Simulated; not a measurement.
A distorted cell of Cu3N (ReO3 type, space group Pm-3m):

```xyz
4
Lattice="3.8269 0.0000 0.0000 0.0000 3.8269 0.0000 0.0000 0.0000 3.8269" Properties=species:S:1:pos:R:3 pbc="T T T"
N      0.0000     0.0000     0.0000
Cu     2.2174     0.0000     0.0000
Cu     0.0000     0.0000     1.9134
Cu     0.0000     1.9134     0.0000
```

Computed with PBE (plane waves to 420 eV, PAW, scalar-relativistic). k mesh 7×7×7 (Γ-centred), Fermi-Dirac smearing 0.05 eV. E stands for the smeared free energy. Stress and pressure are positive under compression. Cu3N is run without spin polarisation. Cu3N was relaxed with its symmetry unable to fall.

### Question
Predict the force on every atom, in eV/Å.

### Answer
```
atom      Fx     Fy     Fz
----  ------  -----  -----
N1     7.496  0.000  0.000
Cu2   -8.531  0.000  0.000
Cu3    0.518  0.000  0.000
Cu4    0.518  0.000  0.000
```

### Question
Give the stress tensor in GPa and the pressure.

### Answer
```
   26.0      0.0      0.0
    0.0      2.8      0.0
    0.0      0.0      2.8
```
The pressure, a third of the trace, is 10.5 GPa.

### Question
In it atom 2 sits (0.304, 0.000, 0.000) Å away from its relaxed site. What is its energy relative to the relaxed cell?

### Answer
1091 meV/cell.

(For displaced atoms, the force is minus the slope of the energy, and its curvature is a force constant, which sets phonon frequencies.)
